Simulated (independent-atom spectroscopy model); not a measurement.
## X-ray reflectivity of Ir / Zr / Si

Calculated: specular X-ray reflectivity by Parratt recursion with Névot-Croce roughness and Henke factors; no beam divergence or background; θ is the grazing angle of incidence, not 2θ. Photon energy 8047.8 eV; layers from the top.

```csv
layer,density (g/cm³),thickness (nm),roughness of its top (nm)
Ir,19.43,15.2,0.51
Zr,6.1,29.6,0.43
Si,2.33,substrate,0.95
```

```
θ (°)  log₁₀ R
 0.07    -0.01
 0.09    -0.01
 0.11    -0.02
 0.13    -0.02
 0.15    -0.02
 0.17    -0.03
 0.19    -0.03
 0.21    -0.03
 0.23    -0.04
 0.25    -0.04
 0.27    -0.05
 0.29    -0.05
 0.31    -0.06
 0.33    -0.06
 0.35    -0.07
 0.37    -0.08
 0.39    -0.08
 0.41    -0.09
 0.43    -0.10
 0.45    -0.12
 0.47    -0.13
 0.49    -0.15
 0.51    -0.19
 0.53    -0.23
 0.55    -0.30
 0.57    -0.43
 0.59    -0.65
 0.61    -0.94
 0.63    -1.18
 0.65    -1.17
 0.67    -1.04
 0.69    -1.00
 0.71    -1.07
 0.73    -1.23
 0.75    -1.42
 0.77    -1.64
 0.79    -2.00
 0.81    -2.27
 0.83    -2.01
 0.85    -1.79
```

The reflectivity stays below one half from 0.55° on. Away from its ends the grid shows 2 minima deeper than 0.02 in log₁₀ R, and log₁₀ R is -1.8 at 0.85°.
